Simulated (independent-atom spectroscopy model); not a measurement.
Simulated ion backscattering from a thin film (Rutherford cross sections with L'Ecuyer screening, mean atomic weights, no energy loss or resonances); ideal resolution, and atoms about as light as the ion give no peak. Conditions: 1 MeV ⁴He ions, scattering angle 120°.

Task: Every element of the compound shows at least one peak. Which elements are present, and in what ratio?

| energy (keV) | relative intensity |
| --- | --- |
| 134 | 0.77 |
| 526 | 64.1 |
| 735 | 98.7 |
| 815 | 100.0 |

In this model the signal per atom, relative to the largest, is 0.00775 for the peak at 134, 0.107 for the peak at 526, 0.493 for the peak at 735, 1.00 for the peak at 815.

Result: K₂LiCoF₆. Assignments: 134 Li, 526 F, 735 K, 815 Co. Intensity over signal per atom gives Li 0.77/0.00775 ≈ 100, F 64.1/0.107 ≈ 600, K 98.7/0.493 ≈ 200, Co 100.0/1.00 ≈ 100, in the ratio 1 : 6 : 2 : 1.
